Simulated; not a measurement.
## FeBiO3: computed property card

FeBiO$_{3}$:
```xyz
10
Lattice="5.2019 0.0000 0.0000 0.0000 5.2019 0.0000 0.0000 0.0000 4.7670" Properties=species:S:1:pos:R:3 pbc="T T T"
Fe     0.0000     0.0000     2.2634
Fe     2.6010     2.6010     2.2634
Bi     0.0000     2.6010     0.1942
Bi     2.6010     0.0000     0.1942
O      2.6010     2.6010     4.0975
O      0.0000     0.0000     4.0975
O      1.3005     3.9015     1.5896
O      1.3005     1.3005     1.5896
O      3.9015     1.3005     1.5896
O      3.9015     3.9015     1.5896
```
The run is spin-polarised; directions of the spins, atom by atom: ↓ ↑ 0 0 ↑ ↓ 0 0 0 0.

Space group P4mm (No. 99); conventional cell a = b = 3.6783 Å, c = 4.7670 Å, α = β = γ = 90.00°.

Method: the unnamed program at the PBEsol level (PAW). Structure relaxed to zero pressure with the same functional. Other levels are named where they apply.

**Cell and energy**

| Property | Result |
|---|---|
| Volume per atom | 12.90 Å³ |
| Density | 8.05 g/cm³ |
| Formation energy from the elements (no fitted shifts) | -1.22 eV/atom |

**Electronic structure**

| Item | Value |
|---|---|
| Band gap | 0.41 eV (smallest direct gap 0.41 eV) |
| Valence-band maximum | at Z |
| Conduction-band minimum | at Γ |
| Electron effective mass | 1.3, 1.6, 1.6 mₑ (principal values) |

**Magnetism**

| Quantity | Value |
|---|---|
| Magnetic order | antiferromagnetic |
| Net moment | 0.00 μB per atom |

**Mechanics**

| Quantity | Value |
|---|---|
| Bulk modulus (Birch–Murnaghan fit) | 90.8 GPa |
| Pressure derivative B′ | 4.3 |

**Dielectric response**

| Property | Result |
|---|---|
| Electronic dielectric constant ε∞ (DFPT) | 10.7 (xx = yy), 8.48 (zz) |
| Born charges (a third of the trace) | Fe +3.29, Bi +4.81, O -2.78 to -2.66 e |

The first step of the workflow began from a Materials Project structure, measured or hypothetical; the Crystallography Open Database copy checked does not list it. It is not the phase usual at ambient conditions (space group No. 161). The PBEsol relaxation kept the symmetry of its start, as lowered by the spin order; whether a distortion lowers the energy is not shown. Spin order of the final state: antiferromagnetic, chosen from 5 collinear starts compared on coarse meshes (ties went to the first, and starts can fall back to one state), not a proven ground state. No Hubbard U is applied. The structure is a perovskite strongly stretched along c, computed without a dispersion correction. Point labels and valley counts follow the cell and symmetry of the run, lower than the named group. The references are the lowest solids computed at this level, not always the standard phases (solids in place of the gases). Spin–orbit coupling is left out wherever it is not named.

Potentials: the later of the program's two PAW sets.
